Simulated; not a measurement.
# K3I2Br: zone-centre modes

Computed with an electronic-structure code, DFT PBE, scalar-relativistic, plane waves, PAW. Settings: plane waves to 420 eV, k-mesh 6×6×2 (Γ-centred), Gaussian smearing 0.05 eV. No spin polarisation.

The starting cell (relaxed at this level; it needn't be the usual structure):

```
CELL_PARAMETERS angstrom
4.95826 0.00000 0.00000
-2.47913 4.29398 0.00000
0.00000 0.00000 12.18664
ATOMIC_POSITIONS crystal
K 0.00000 0.00000 0.50000
K 0.33333 0.66667 0.15205
K 0.66667 0.33333 0.84795
I 0.33333 0.66667 0.67393
I 0.66667 0.33333 0.32607
Br 0.00000 0.00000 0.00000
```

Harmonic modes by finite displacements of 0.02 Å, without the LO–TO term.

(1) At this geometry, is the structure stable against these modes?

(2) List the wavenumbers in cm⁻¹.

Answers

(1) Yes: no mode is imaginary beyond 10 cm⁻¹, and only the three translations lie near zero.

(2) 0, 0, 0, 40, 40, 45, 45, 56, 64, 84, 84, 86, 86, 91, 91, 92, 127, 130.

Cost: 1 run of about 1.9 core-minutes, on Arm Neoverse V2 (shared hosts).